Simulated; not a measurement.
A run. Input:

Input:
```yaml
crystal:
  lattice:
    - [-2.4385203196, 2.4385203196, 2.4385203196]
    - [2.4385203196, -2.4385203196, 2.4385203196]
    - [2.4385203196, 2.4385203196, -2.4385203196]
  atoms:
    - { symbol: Ba, position: [0.0, 0.0, 0.0] }
kpoints:
  mp_grid: { grid: [12, 12, 12] }
basis: { xc_grid: 2 }
hamiltonian:
  xc: pbesol
  pseudopotentials: { kind: paw }
scf:
  occupations: { method: gaussian, width: 0.1 }
relax:
  f_tol: 0.01
  max_steps: 60
  cell: { stress_tol: 0.004 }
output: { eigenvalues: true }
```

Output (shortened):

```
Pseudopotential: Ba, paw, valence charge 10
Functional definition: PBEsol
Crystal: 1 atoms, lattice volume = 58.001 Å³
Basis set: ecut = 420 eV, 1157 PW (Γ), exchange–correlation on 60×60×60 points (8 copies of the dense FFT grid, shifted against one another)
Bands: 9, of which v1, the nominal top of the filled ones, is band 5 counted from 1 (4 counted from 0)
Symmetry: 48 space group operations
Space group: Im-3m (ITA 229), of the structure as read, at distance tolerance 3.9e-5 Å
k-points: 72 of 1728
SCF iter   1: F=—  HF=-5862.612789 eV  |F-HF|=—  |Δ(HF+E_count)|=         —  Δρ=1.77e-3  dr2=1.69e-3  ethr=1.77e-3  ⟨swp⟩=7.5  Hψ=6354  notcnv=0
preconditioner: auto → Kerker (q_TF=auto, 2.035 Å⁻¹)
SCF iter   2: F=—  HF=-5862.612935 eV  |F-HF|=—  |Δ(HF+E_count)|=   1.46e-4  Δρ=1.13e-3  dr2=8.51e-4  ethr=1.69e-5  ⟨swp⟩=2.1  Hψ=1444  notcnv=0
SCF iter   3: F=—  HF=-5862.612935 eV  |F-HF|=—  |Δ(HF+E_count)|=   6.44e-7  Δρ=1.42e-4  dr2=8.75e-6  ethr=8.51e-6  ⟨swp⟩=2.8  Hψ=911  notcnv=0
SCF iter   4: F=—  HF=-5862.612940 eV  |F-HF|=—  |Δ(HF+E_count)|=   4.83e-6  Δρ=6.62e-5  dr2=1.38e-6  ethr=8.75e-8  ⟨swp⟩=2.3  Hψ=1023  notcnv=0
iter 5 did not close the SCF: its close was put off for the readings that it lacked (scf_convergence_deferred on its scf_iter line)
SCF iter   5: F=-5862.612942 eV  HF=-5862.612942 eV  |F-HF|=1.72e-8  |Δ(HF+E_count)|=   1.72e-6  Δρ=6.66e-6  dr2=2.89e-8  ethr=1.38e-8  ⟨swp⟩=2.8  Hψ=990  notcnv=0
SCF iter   6: F=-5862.612942 eV  HF=-5862.612942 eV  |F-HF|=5.33e-10  |Δ(HF+E_count)|=   1.87e-8  Δρ=1.34e-6  dr2=1.22e-9  ethr=2.89e-10  ⟨swp⟩=3.3  Hψ=2781  notcnv=0
SCF 1 converged in 6 iterations: F = -5862.612942 eV  dr2 = 1.22e-9
relax step   1: F+E_penalty+E_count = -5862.61294175 eV  Δ(F+E_penalty+E_count) = +0.000e0 eV  max|allowed force component| = 0.000e0 eV/Å  Δτ_max = 0.0000 Å  P = -0.005 GPa  Ω = 58.001 Å³  (6 SCF iters, dr2 threshold 1.00e-7 eV, accepted)
Crystal: 1 atoms, lattice volume = 57.993 Å³
iter 1 solved again at ethr=3.72e-11 eV; its pass at ethr=3.10e-3 eV (dr2=3.72e-9 eV) is discarded
SCF iter   1: F=—  HF=-5862.612942 eV  |F-HF|=—  |Δ(HF+E_count)|=         —  Δρ=3.22e-6  dr2=7.35e-9  ethr=3.72e-11  ⟨swp⟩=3.4  Hψ=7094  notcnv=0
preconditioner: auto → Kerker (q_TF=auto, 2.035 Å⁻¹)
SCF iter   2: F=—  HF=-5862.612942 eV  |F-HF|=—  |Δ(HF+E_count)|=   2.10e-7  Δρ=1.95e-6  dr2=2.94e-9  ethr=3.72e-11  ⟨swp⟩=1.8  Hψ=813  notcnv=0
SCF iter   3: F=—  HF=-5862.612942 eV  |F-HF|=—  |Δ(HF+E_count)|=  4.18e-11  Δρ=3.02e-7  dr2=7.22e-11  ethr=2.94e-11  ⟨swp⟩=2.7  Hψ=983  notcnv=0
SCF iter   4: F=-5862.612942 eV  HF=-5862.612942 eV  |F-HF|=4.55e-12  |Δ(HF+E_count)|=  7.28e-12  Δρ=6.01e-8  dr2=2.78e-12  ethr=1.00e-12  ⟨swp⟩=4.0  Hψ=2020  notcnv=0
SCF 2 converged in 4 iterations: F = -5862.612942 eV  dr2 = 2.78e-12
relax step   2: F+E_penalty+E_count = -5862.61294205 eV  Δ(F+E_penalty+E_count) = -3.034e-7 eV  max|allowed force component| = 0.000e0 eV/Å  Δτ_max = 0.0000 Å  P = -0.004 GPa  Ω = 57.993 Å³  energy of the carried Pulay correction = +5.400e-8 eV  (4 SCF iters, …
Crystal: 1 atoms, lattice volume = 57.993 Å³
iter 1 solved again at ethr=5.00e-8 eV; its pass at ethr=3.10e-3 eV (dr2=5.00e-6 eV) is discarded
SCF iter   1: F=—  HF=-5862.612942 eV  |F-HF|=—  |Δ(HF+E_count)|=         —  Δρ=1.49e-7  dr2=1.11e-11  ethr=5.00e-8  ⟨swp⟩=3.1  Hψ=8389  notcnv=0
preconditioner: auto → Kerker (q_TF=auto, 2.035 Å⁻¹)
SCF iter   2: F=—  HF=-5862.612942 eV  |F-HF|=—  |Δ(HF+E_count)|=   2.51e-7  Δρ=4.42e-8  dr2=1.18e-12  ethr=1.11e-13 (applied; sched 1.00e-12)  ⟨swp⟩=4.0  Hψ=1629  notcnv=0
SCF iter   3: F=—  HF=-5862.612942 eV  |F-HF|=—  |Δ(HF+E_count)|=  1.82e-12  Δρ=2.96e-8  dr2=5.98e-13  ethr=1.18e-14 (applied; sched 1.00e-12)  ⟨swp⟩=1.0  Hψ=650  notcnv=0
SCF iter   4: F=-5862.612942 eV  HF=-5862.612942 eV  |F-HF|=1.82e-12  |Δ(HF+E_count)|=  9.09e-13  Δρ=7.35e-9  dr2=3.41e-14  ethr=1.00e-12  ⟨swp⟩=3.4  Hψ=3150  notcnv=0
SCF 3 converged in 4 iterations: F = -5862.612942 eV  dr2 = 3.41e-14
relax step   3: F+E_penalty+E_count = -5862.61294205 eV  Δ(F+E_penalty+E_count) = +9.095e-13 eV  max|allowed force component| = 0.000e0 eV/Å  Δτ_max = 0.0000 Å  P = -0.004 GPa  Ω = 57.993 Å³  stress off target by 4.00e-3 GPa  SCF on the basis re-selected at …
basis re-selected at this cell: Δ(F+E_penalty+E_count) = +9.095e-13 eV, ΔP =  0.000 GPa vs the last step
SCF converged after 4 iterations
Stability not checked: this state was not tested for a lower state beside it, because too few of the mixer's solves of this state at the end of the SCF gave a …
Free energy (F): -5862.612942 eV
Harris-Foulkes:  -5862.612942 eV  (|F-HF|=1.82e-12)
Internal energy: -5862.606482 eV  (E = F + TS)
E sigma→0 (E₀):  -5862.609712 eV
Entropy (-TS):   -0.006460 eV (-6.460 meV/atom)
Fermi energy:    6.356676 eV
--- Per-component energies (eV) ---
  E_band       = -78.242252
  E_kinetic    = 166.926352
  E_local      = -357.124838  (includes V_loc(G=0)·N_el)
  E_nonlocal   = 58.554708
  E_hartree    = 112.013167
  E_xc         = -165.333189
  E_vxc        = -133.624146  (∫ρ·V_xc dr)
  E_paw        = -5140.518968  (= ΣΔE_a)
  E_vpaw       = -37.000660  (= ΣTr[D̂ρ^β])
  E_aug_tail   = -0.000002  (compensation charges beyond the density's cutoff)
  E_ewald      = -537.275145
  E_core_change = 0.151433  (= ΣΔE_core)
  E_smearing   = -0.006460  (= −TS)
  E_closure    = 0.000000  (closes the sum)
  Σ components = -5862.612942   (vs F -5862.612942, Δ=0.00e0)
  [band-id]    e_kinetic+e_local+e_nonlocal+2·e_hartree+e_vxc+e_vpaw+e_augmentation_tail = -78.242253   (vs E_band -78.242252, Δ=-3.72e-7)
--- Forces (eV/Å), atoms counted from 1 ---
  atom   1  Ba     0.00000000     0.00000000     0.00000000
  max |Σ_I F_I| component: 0.0 eV/Å
--- Stress (GPa, compression-positive) ---
       -0.003999       0.000000       0.000000
        0.000000      -0.003999       0.000000
        0.000000       0.000000      -0.003999
  P = ⅓ Tr σ = -0.0040 GPa (-0.040 kbar)
--- Band table (eV; the first three rows and the last of 72) ---
  k-point 0: bands = ["-22.3526", "-7.2235", "-7.2235", "-7.2235", "3.5657", "8.2752", "8.2752", "8.2752", "9.8260"]
  k-point 1: bands = ["-22.3485", "-7.2679", "-7.2368", "-7.2239", "3.7099", "8.1487", "8.2010", "8.4130", "9.5812"]
  k-point 2: bands = ["-22.3371", "-7.3858", "-7.2729", "-7.2249", "4.1092", "7.8553", "7.9100", "8.8180", "9.3996"]
  k-point 71: bands = ["-22.2445", "-7.6392", "-7.6392", "-7.6392", "5.7104", "5.7104", "10.6837", "10.6837", "10.6837"]
--- Relaxed structure (2 steps of the walk, 2 accepted, 1 SCFs on fresh bases) ---
  F+E_penalty+E_count = -5862.61294205 eV   max|allowed force component| = 0.000e0 eV/Å   (the final SCF, on the basis selected at the relaxed cell)
  cell:  # Å, volume = 57.9929 Å³
    - [-2.438400136132004, 2.438400136132004, 2.438400136132004]
    - [2.438400136132004, -2.438400136132004, 2.438400136132004]
    - [2.438400136132004, 2.438400136132004, -2.438400136132004]
  atoms:
    - { symbol: Ba, position: [0.0, 0.0, 0.0] }
```

Cost: about 8 core-seconds (a rough figure) on shared cores.

The PBEsol relaxation kept the symmetry of its start. Scalar-relativistic: spin–orbit coupling is off unless named, which matters more the heavier the elements.

Potentials: the later of the program's two PAW sets.

The program is a plane-wave DFT code.
